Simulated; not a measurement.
## Data sheet: SnC (DFT)

SnC:
```
CELL_PARAMETERS angstrom
      3.55331     0.00000     0.00000
     -1.77666     3.07726     0.00000
      0.00000     0.00000     5.81787
ATOMIC_POSITIONS crystal
  Sn 0.33333 0.66667 0.00025
  C  0.66667 0.33333 0.12475
  Sn 0.66667 0.33333 0.50025
  C  0.33333 0.66667 0.62475
```

Space group P6_3mc (No. 186), wurtzite; conventional cell a = b = 3.553 Å, c = 5.818 Å, α = β = 90.00°, γ = 120.00°.

Method: the unnamed program at the PBEsol level (PAW). The cell and atoms are relaxed at this level. Other levels are named where they apply.

### Cell and energy

```
Item                                                           Result
-----------------------------------------------------  --------------
Volume per atom                                              15.90 Å³
Density                                                    6.82 g/cm³
Formation energy from the elements (no fitted shifts)  75 kJ/mol-atom
```

### Electronic structure

```
Property                                                                                         Result
--------------------------------------------------------------  ---------------------------------------
Band gap                                                                               0.96 eV (direct)
Valence-band maximum                                                                               at Γ
Conduction-band minimum                                                                            at Γ
Electron effective mass                                         0.086, 0.10, 0.10 mₑ (principal values)
Electron effective mass with spin–orbit coupling                0.087, 0.10, 0.10 mₑ (principal values)
Weight of the conduction-edge state by species (Voronoi cells)                          C 58 %, Sn 42 %
Hole effective mass, band 1 of 2 at the edge                              1.3 along x, 1.2 along z (mₑ)
Hole effective mass, band 2 of 2 at the edge                            0.093 along x, 1.2 along z (mₑ)
Hole effective mass with spin–orbit coupling                      0.19, 0.19, 1.3 mₑ (principal values)
Weight of the valence-edge state by species (Voronoi cells)                             C 86 %, Sn 14 %
Gap with spin–orbit coupling                                                                    0.95 eV
```

### Mechanics

```
Quantity                                                                                                        Value
-----------------------------------------------------------  --------------------------------------------------------
Bulk modulus (Birch–Murnaghan fit)                                                                            135 GPa
Pressure derivative B′                                                                                            4.6
Elastic constants (relaxed ions, GPa)                        C11 = 268, C12 = 83.4, C13 = 54.7, C33 = 298, C44 = 74.8
Mechanical stability                                                           stable (all eigenvalues of C positive)
Hill bulk and shear moduli                                                                           136 and 89.7 GPa
Young's modulus                                                                                               221 GPa
Poisson's ratio                                                                                                  0.23
Debye temperature from the elastic constants                                                                    475 K
Piezoelectric stress constants (proper, relaxed ions, C/m²)           e15 = e24 = 0.19, e31 = e32 = 0.30, e33 = -0.45
```

### Dielectric response

```
Property                                                     Result
----------------------------------------  -------------------------
Electronic dielectric constant ε∞ (DFPT)  9.68 (xx = yy), 10.1 (zz)
Born charges (a third of the trace)             Sn +2.86, C -2.86 e
```

### Phonons

```
Quantity                                                             Value
--------------------------------------------------  ----------------------
Highest zone-centre frequency (without LO–TO term)               637 cm^-1
Zone-centre stability                               no imaginary mode at Γ
```

The start of the workflow was typed in or built on a structure type; neither database checked (COD, Materials Project) lists it. Whether it is the stable phase at ambient conditions was not checked. The cell was relaxed with PBEsol under the symmetry of its start. Its formation energy is positive at this level, so the cell may be metastable or incomplete. The references are the lowest solids computed at this level, not always the standard phases. Scalar-relativistic: spin–orbit coupling is off unless named, which matters more the heavier the elements.

Potentials: the earlier of the program's two PAW sets. The files were generated under PBE; for other functionals the program regenerates the frozen cores, and for LDA and PBEsol the local potential too.
